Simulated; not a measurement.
TaGeO in space group P4/nmm (No. 129; Ta on 2c, Ge on 2a, O on 2c), DFT-PBE with PAW potentials, all energies at zero smearing, with the estimated change up to a 700 eV cutoff added, with one set of potentials and settings (totals compare only within such a set). Cell of 6 atoms (2 Ta, 2 Ge, 2 O): -29590.400 eV.

```json
[
 {"element": "Ta", "reference phase": "Im-3m, 1 atoms in the cell", "E (eV/atom)": "-9933.2341"},
 {"element": "Ge", "reference phase": "Fd-3m, 2 atoms in the cell", "E (eV/atom)": "-4294.9907"},
 {"element": "O", "reference phase": "C2/m, 4 atoms in the cell, spin-polarised", "E (eV/atom)": "-565.0042"}
]
```

Formation energy per atom, worked out: (-29590.400 − 2×(-9933.2341) − 2×(-4294.9907) − 2×(-565.0042))/6 = -0.657 eV/atom (-63 kJ per mol of atoms), at 0 K, without zero-point energy or fitted corrections.

The start of the workflow was typed in or built on a structure type; neither database checked (COD, Materials Project) lists it. Whether it is the stable phase at ambient conditions was not checked. The PBE relaxation kept the symmetry of its start; its stability against distortions is not shown here. The run is not spin-polarised. The volume moved by -16 % from the start of the relaxation. The references are the lowest solids computed at this level, not always the standard phases (solids in place of the gases). Spin–orbit coupling is left out wherever it is not named.

Potentials: the earlier of the program's two PAW sets.
